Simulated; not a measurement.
Question: HfB₂ in space group P6/mmm (No. 191; Hf on 1a, B on 2d) is relaxed with plane-wave PAW r²SCAN. What lattice parameters of the conventional cell result?

Answer: a = 3.136 Å, c = 3.481 Å.

Question: Is it a metal or does it have a gap at this level?

Answer: No gap at this level.

The cell was relaxed with r²SCAN under the symmetry of its start; of distortions, only those at the zone centre were tested. The run is not spin-polarised. Scalar-relativistic: spin–orbit coupling is off unless named, which matters more the heavier the elements.

Potentials: the later of the program's two PAW sets.
